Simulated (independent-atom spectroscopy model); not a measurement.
**X-ray reflectivity of C / InSb / MoS₂ / Si**

Model calculation of the specular X-ray reflectivity by Parratt recursion with Névot-Croce roughness and Henke factors; no beam divergence or background; θ is the grazing angle of incidence, not 2θ. Photon energy 8047.8 eV; layers from the top.

```
layer  density (g/cm³)  thickness (nm)  roughness of its top (nm)
    C             2.03            1.69                        0.5
 InSb             5.47            8.38                       0.25
 MoS₂             5.04            1.75                       0.43
   Si             2.33       substrate                       0.53
```

```csv
θ (°),log₁₀ R
0.1,-0.02
0.15,-0.04
0.2,-0.06
0.25,-0.18
0.3,-0.35
0.35,-0.63
0.4,-1.05
0.45,-1.65
0.5,-2.38
0.55,-2.45
0.6,-2.27
0.65,-2.28
0.7,-2.43
0.75,-2.72
0.8,-3.20
0.85,-3.96
0.9,-4.12
0.95,-3.68
1,-3.52
1.05,-3.53
1.1,-3.67
1.15,-3.91
1.2,-4.29
1.25,-4.86
1.3,-5.89
1.35,-5.44
1.4,-4.90
1.45,-4.63
1.5,-4.50
1.55,-4.47
1.6,-4.52
1.65,-4.69
1.7,-4.99
1.75,-5.50
1.8,-5.77
1.85,-5.28
1.9,-4.97
1.95,-4.83
2,-4.80
2.05,-4.88
```

The reflectivity stays below one half from 0.3° on. Away from its ends the grid shows 4 minima deeper than 0.02 in log₁₀ R, and log₁₀ R is -4.9 at 2.05°.
